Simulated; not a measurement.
One crystal and one scan (energy over volume and axial ratio) at two levels, r2SCAN (plane waves to 500 eV, PAW, scalar-relativistic) and PBE (plane waves to 420 eV, PAW, scalar-relativistic), each from its own relaxed cell and on its own mesh. The cell shown is that of r2SCAN.

CdO (rock salt)

```yaml
crystal:
  lattice:
    - [0.00000, 2.35411, 2.35411]
    - [2.35411, 0.00000, 2.35411]
    - [2.35411, 2.35411, 0.00000]
  atoms:
    - { symbol: O, position: [0.00000, 0.00000, 0.00000] }
    - { symbol: Cd, position: [0.50000, 0.50000, 0.50000] }
```

Grid over V/V₀ and (c/a)/(c/a)₀, subscript 0 meaning the relaxed cell; the conventional c axis lies along z; no internal relaxation.

E stands for the smeared free energy. CdO was relaxed with its symmetry unable to fall. The PAW data are the program's earlier set. With partly filled bands, the response to shear is sensitive to the k mesh, so small differences along c/a are uncertain. Percentages come from the unrounded values. Both scans cover V/V₀ from 0.960 to 1.040 and (c/a)/(c/a)₀ from 0.920 to 1.080.

Results of r2SCAN:

Lattice constant a (Å): 4.708
Band gap of the relaxed cell, no spin-orbit coupling (eV): 0.08
Shear modulus C′ = (C11 − C12)/2 (fit, atoms clamped) (GPa): 54

What does PBE give for the same quantities?


```tsv
quantity	PBE	r2SCAN − PBE
Lattice constant a (Å)	4.768	-0.060 (-1.3 %)
Band gap of the relaxed cell, no spin-orbit coupling (eV)	0.00	+0.08
Shear modulus C′ = (C11 − C12)/2 (fit, atoms clamped) (GPa)	40	+14 (+33 %)
```

r2SCAN gives the higher value for: band gap of the relaxed cell, no spin-orbit coupling; shear modulus C′. r2SCAN gives the lower value for: lattice constant a.

(A scan under strain: stresses follow from slopes of the energy per volume, elastic moduli from its curvatures.)
